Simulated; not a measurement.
CsHgBr3: reading a single point

```
Cs Hg Br
1.0
     5.68931    0.00000    0.00000
     0.00000    5.68931    0.00000
     0.00000    0.00000    5.68931
Cs Hg Br
1 1 3
Direct
  0.00000 0.00000 0.00000
  0.50000 0.50000 0.50000
  0.00000 0.50000 0.50000
  0.50000 0.00000 0.50000
  0.50000 0.50000 0.00000
```

The numbers come from plane-wave PAW DFT: r2SCAN, no spin polarisation, 500 eV, 5×5×5 Γ-centred k points, fermi-dirac occupations (width 0.0655 eV). Nothing was relaxed.

Stress: The pressure is -1.2 GPa (compression positive), so with the atoms held at these fractions the cell would first shrink.
Charges: Bader charges in e: Cs +0.89, Hg +0.76, Br -0.55. In the mean Cs gives up most and Br takes most.
Electronic structure: It is a metal, with about 0.55 states/eV a cell as the mean within 0.25 eV of the Fermi level, mostly Br p (85 %).
Contacts: Hg–Br at 2.84 Å: least valence density 0.27 e/Å³ and ELF 0.22 there. Cs–Br at 4.02 Å: least valence density 0.03 e/Å³ and ELF 0.02 there, so no covalent bond. Both are smooth PAW fields, read partly inside the augmentation spheres.

Origin: a known structure type with other elements, at an estimated volume, so it need not be a known compound.

Run time: the run behind this (5 atoms in its input) took 55 s of wall time on one thread (processor not recorded). The program was a development build.
